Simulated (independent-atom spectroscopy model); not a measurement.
# SmSi₂Ir₂: microprobe k-ratios

Material: SmSi₂Ir₂, density 11.869 g/cm³ (from a cell in the Crystallography Open Database). k-ratios are calculated against notional pure-element standards by Monte Carlo with 8000 tracks; absorption is included, secondary fluorescence is not, and H to Be give no line.

Beam 20 keV at normal incidence, take-off angle 40°.

```tsv
line	mass share (%)	k-ratio	k / mass fraction	escaping fraction	mean depth (nm)
Sm Lα	25.4	0.241	0.95	0.87	210
Si Kα	9.5	0.0676	0.71	0.47	250
Ir Mα	65.1	0.490	0.75	0.51	250
```

Run: 0.59 s of CPU time on 1 thread of Intel(R) Xeon(R) Processor @ 2.60GHz (shared host), peak memory 0.87 GiB. The time includes the standards where they had not yet been cached.
